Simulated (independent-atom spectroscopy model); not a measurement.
Simulated ion backscattering from a thin film (Rutherford cross sections with L'Ecuyer screening, mean atomic weights, no energy loss or resonances); ideal resolution, and atoms about as light as the ion give no peak. Conditions: 2.3 MeV ⁴He ions, scattering angle 120°.

Problem. Which composition gives this spectrum?

| energy (keV) | relative intensity |
| --- | --- |
| 309 | 0.13 |
| 1636 | 39.6 |
| 1690 | 16.5 |
| 2136 | 100.0 |

In this model the signal per atom, relative to the largest, is 0.00130 for the peak at 309, 0.0661 for the peak at 1636, 0.0827 for the peak at 1690, 1.00 for the peak at 2136.

A. K₂Li₂DyCl₁₂
B. K₂Li₃Dy₂Cl₇
C. K₂LiDyCl₆
D. K₂Li₂DyCl₆

Solution. C. Assignments: 309 Li, 1636 Cl, 1690 K, 2136 Dy. Intensity over signal per atom gives Li 0.13/0.00130 ≈ 100, Cl 39.6/0.0661 ≈ 600, K 16.5/0.0827 ≈ 200, Dy 100.0/1.00 ≈ 100, in the ratio 1 : 6 : 2 : 1.
